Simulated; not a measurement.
Data:

MoF3:
```yaml
crystal:
  lattice:
    - [2.71726, 1.56881, 4.72909]
    - [-2.71726, 1.56881, 4.72909]
    - [0.00000, -3.13762, 4.72909]
  atoms:
    - { symbol: Mo, position: [0.50000, 0.50000, 0.50000] }
    - { symbol: Mo, position: [0.00000, 0.00000, 0.00000] }
    - { symbol: F, position: [0.84481, 0.25000, 0.65519] }
    - { symbol: F, position: [0.15519, 0.75000, 0.34481] }
    - { symbol: F, position: [0.25000, 0.65519, 0.84481] }
    - { symbol: F, position: [0.75000, 0.34481, 0.15519] }
    - { symbol: F, position: [0.65519, 0.84481, 0.25000] }
    - { symbol: F, position: [0.34481, 0.15519, 0.75000] }
```
The run is spin-polarised.

This is the PBEsol-relaxed structure.

Problem. All from PBEsol in a plane-wave PAW code, unless another level is named. Give the Born charges (a third of the trace).

Solution. Mo +3.75, F -1.25 e.

Problem. Give the net moment.

Solution. 0.00 μB per atom.

Space group R-3c. The workflow started from a Materials Project entry (that database holds measured and hypothetical structures alike); the Crystallography Open Database files this formula in space group No. 167, but the cells were not matched. Whether it is the stable phase at ambient conditions was not checked. The cell was relaxed with PBEsol under the symmetry of its start, as lowered by the spin order; whether a distortion lowers the energy is not shown. Magnetic state: antiferromagnetic, chosen from 5 collinear starts compared on coarse meshes (ties went to the first, and starts can fall back to one state), not a proven ground state. No Hubbard U is applied.

Potentials: the later of the program's two PAW sets.
